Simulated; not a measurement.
Task: Monolayer Sc₂F₂N (M2XT2 MXene (fcc sites)-type, P-3m1 in the vacuum cell, 5 atoms) is relaxed with r²SCAN+D4 (plane waves, PAW). What in-plane lattice and thickness result?

Result: a = 3.170 Å; 4.80 Å between the outermost nuclei.

Electronic character: metallic. Work function: 3.52 eV. Bader charges: F -0.82, Sc +1.82, N -2.00 e.

The layer was typed in or built on a layer type; whether it exists free-standing was not checked. Symmetry was held in the r²SCAN+D4 relaxation; whether a distortion lowers the energy is not shown. The workflow began spin-polarised and lost its moments.

Potentials: the later of the program's two PAW sets.
